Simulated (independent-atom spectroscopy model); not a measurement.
Angle-resolved photoemission from 4.5 nm AlN on SiO₂

Simulated: angle-resolved photoelectron peak ratio of a uniform film on a substrate, with effective attenuation lengths from TPP-2M inelastic mean free paths (nominal band gaps) corrected for elastic scattering by the single-scattering albedo, Dirac-Hartree-Slater cross sections, magic-angle geometry in the dipole approximation. Angles are from the surface normal. Film AlN (3.04 g/cm³) on SiO₂ (2.2 g/cm³), photon energy 1486.7 eV, peaks N 1s (film) and O 1s (substrate).

Attenuation lengths: 2.31 nm for the film peak in the film, 2.07 nm for the substrate peak in the film and 2.59 nm in the substrate.

The ratio is R = R∞·[1 − exp(−d/(L_f cos θ))]/exp(−d/(L_s cos θ)), with L_f and L_s the first two lengths and R∞ = 0.5558 the ratio of the bulk signals, which holds the third.

```
emission angle (°)  film/substrate ratio
                 0                  4.20
                10                  4.37
                20                  4.93
                30                  6.14
                40                  8.78
                45                  11.3
                50                  15.6
                55                  23.9
```
